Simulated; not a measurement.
GdSF:
```xyz
6
Lattice="3.8355 0.0000 0.0000 0.0000 3.8355 0.0000 0.0000 0.0000 6.8593" Properties=species:S:1:pos:R:3 pbc="T T T"
S      1.9178     0.0000     4.4346
S      0.0000     1.9178     2.4246
F      0.0000     0.0000     0.0000
F      1.9178     1.9178     0.0000
Gd     1.9178     0.0000     1.5686
Gd     0.0000     1.9178     5.2907
```
Starting moments (μB, in the order of the atoms S S F F Gd Gd): 0.0 0.0 0.0 0.0 7.0 7.0.

Relaxed with r²SCAN. Special points in fractions of this cell's reciprocal vectors: Γ (0.000, 0.000, 0.000); X (0.000, 0.500, 0.000); M (0.500, 0.500, 0.000); Z (0.000, 0.000, 0.500); R (0.000, 0.500, 0.500); A (0.500, 0.500, 0.500).

**Question.** List the band energies nearest the valence-band maximum at these points for r²SCAN (plane waves, PAW).

**Answer.** In eV from the valence-band maximum; about four levels below and three above (degenerate sets whole), none deeper than 8.9 eV; points with the same levels are listed once.

| k | below | above |
|---|---|---|
| Γ ↑ | -1.63 -1.63 -0.30 0.00 0.00 | 1.44 3.23 3.80 |
| X ↑ | -1.82 -1.82 -1.13 -1.13 | 3.93 3.93 4.88 4.88 |
| M ↑ | -1.77 -1.77 -1.20 -1.20 | 5.05 5.05 5.18 5.18 |
| Z ↑ | -1.56 -1.56 -1.07 -0.05 -0.05 | 2.02 2.49 4.03 |
| R ↑ | -1.74 -1.74 -0.92 -0.92 | 4.32 4.32 4.64 4.64 |
| A ↑ | -1.59 -1.59 -1.23 -1.23 | 5.06 5.06 5.63 5.63 |
| Γ ↓ | -1.71 -1.71 -0.26 -0.21 -0.21 | 1.82 2.55 2.68 |
| X ↓ | -1.81 -1.81 -1.18 -1.18 | 2.63 2.63 2.77 2.77 2.78 2.78 |
| M ↓ | -1.69 -1.69 -1.07 -1.07 | 2.61 2.61 2.73 2.73 |
| Z ↓ | -1.61 -1.61 -1.00 -0.30 -0.30 | 2.14 2.44 2.69 |
| R ↓ | -1.76 -1.76 -1.01 -1.01 | 2.62 2.62 2.75 2.75 |
| A ↓ | -1.48 -1.48 -1.08 -1.08 | 2.63 2.63 2.69 2.69 |

Space group P4/nmm. The workflow started from an entry of the Crystallography Open Database (COD). Whether it is the stable phase at ambient conditions was not checked. Symmetry was held in the r²SCAN relaxation; whether a distortion lowers the energy is not shown. Spin order of the final state: ferromagnetic, chosen from 2 collinear starts compared on coarse meshes (ties went to the first, and starts can fall back to one state), not a proven ground state. The 4f shell is in the valence, and the state reached may lie above the lowest one. Other orbital occupations within this spin state were not tried. No Hubbard U is applied. Scalar-relativistic: spin–orbit coupling is off unless named, which matters more the heavier the elements.

Potentials: the later of the program's two PAW sets.
